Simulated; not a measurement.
A generated cell, not matched to a known phase here, of OsPt$_{3}$: P4/mmm (No. 123), tP4; a = b = 2.7615 Å, c = 7.8396 Å, α = β = γ = 90.00°; Pt 1a (0.000, 0.000, 0.000); Pt 2h (0.500, 0.500, 0.262); Os 1b (0.000, 0.000, 0.500). Method: r2SCAN (plane waves to 500 eV, PAW, scalar-relativistic). Element references, the lowest calculated here: Pt (Fm-3m), Os (P6₃/mmc).

Total energies (eV/atom, σ → 0; comparable only within this code, potentials and settings):

```
phase           E (eV/atom)
--------------  -----------
OsPt3 (P4/mmm)   -12251.951
Pt (Fm-3m)       -12536.789
Os (P6₃/mmc)     -11397.634
```

Task: What is the formation energy of this P4/mmm form of OsPt3 from the elements?

Result: E_f = -12251.951 − [1 × (-11397.634) + 3 × (-12536.789)] / 4 = 0.05 eV/atom (0.2 eV per formula unit).

No anion corrections, zero temperature, no zero-point energy; an uncalculated phase could lie lower. Values are rounded to 0.01 eV/atom. Not shown to be the ambient phase of their composition (a lower form may be missing, and a cell relaxed within its start's symmetry can be a saddle point): OsPt3 (P4/mmm). Spin-orbit coupling is missing from these energies, which matters for elements this heavy. The compounds carry no spin polarisation.
